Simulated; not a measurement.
MgTe (wurtzite, P6_3mc) at seven volumes, PBE (plane waves, PAW), shape and atoms relaxed at each. One row is withheld.

```
V (Å³/atom)  P (GPa)  gap on the k-mesh (eV)
-----------  -------  ----------------------
31.383             ?                       ?
32.418          2.38                    2.65
33.452          1.10                    2.51
34.487          0.00                    2.37
35.522         -0.94                    2.24
36.556         -1.75                    2.12
37.591         -2.44                    2.00
```

Question: Fit the shown pressures and predict the withheld one.

Answer: P = (3/2)B₀(x^(7/2) − x^(5/2))[1 + (3/4)(B′ − 4)(x − 1)] with x = (V₀/V)^(2/3). Least squares on the six rows gives V₀ = 34.488 Å³/atom, B₀ = 33.8 GPa, B′ = 4.13. At V = 31.383, x = 1.0649 and P = 3.88 GPa. The run itself gave 3.89 GPa.

Question: Do the same for the gap.

Answer: A parabola in y = ln(V/V₀) gives E_g = 2.37 + (-4.4)y + (1)y² eV; at y = -0.0943 that is 2.80 eV. The run gave 2.81 eV.

The PBE relaxation kept the symmetry of its start. Spin–orbit coupling is left out wherever it is not named.

Potentials: the later of the program's two PAW sets.
